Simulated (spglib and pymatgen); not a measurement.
# LaOF in P4/nmm

```cif
data_F2La2O2
_chemical_formula_sum 'La2 O2 F2'
_space_group_name_H-M_alt 'P4/nmm :1'
_space_group_IT_number 129
_space_group_name_Hall 'P 4ab 2ab -1ab'
_cell_length_a 4.06924
_cell_length_b 4.06924
_cell_length_c 5.81392
_cell_angle_alpha 90.000
_cell_angle_beta 90.000
_cell_angle_gamma 90.000
loop_
_space_group_symop_operation_xyz
  'x, y, z'
  '-y+1/2, x+1/2, z'
  '-x, -y, z'
  'y+1/2, -x+1/2, z'
  'x+1/2, -y+1/2, -z'
  '-y, -x, -z'
  '-x+1/2, y+1/2, -z'
  'y, x, -z'
  '-x+1/2, -y+1/2, -z'
  'y, -x, -z'
  'x+1/2, y+1/2, -z'
  '-y, x, -z'
  '-x, y, z'
  'y+1/2, x+1/2, z'
  'x, -y, z'
  '-y+1/2, -x+1/2, z'
loop_
_atom_site_label
_atom_site_type_symbol
_atom_site_symmetry_multiplicity
_atom_site_Wyckoff_symbol
_atom_site_fract_x
_atom_site_fract_y
_atom_site_fract_z
_atom_site_occupancy
La1 La 2 c 0.00000 0.50000 0.28429 1
O1 O 2 b 0.50000 0.50000 0.50000 1
F1 F 2 a 0.00000 0.00000 0.00000 1
```

Question: Describe the stacking of atomic layers parallel to (001) and the surface mesh of an ideal cut.

Answer: Surface mesh 4.069 Å × 4.069 Å, angle 90.0°, area 16.56 Å². The stacking repeats (up to a lateral shift) every 5.814 Å. Layers (atoms within 0.1 Å grouped), per mesh:

| layer | height (Å) | atoms | gap to next (Å) |
|---|---|---|---|
| 1 | 0.00 | La | 1.25 |
| 2 | 1.25 | O2 | 1.25 |
| 3 | 2.51 | La | 1.65 |
| 4 | 4.16 | F2 | 1.65 |

The structure is the DFT-relaxed one (GGA, GGA+U or r2SCAN) of Materials Project entry mp-7100. Worked out with spglib and pymatgen to 0.01 Å.
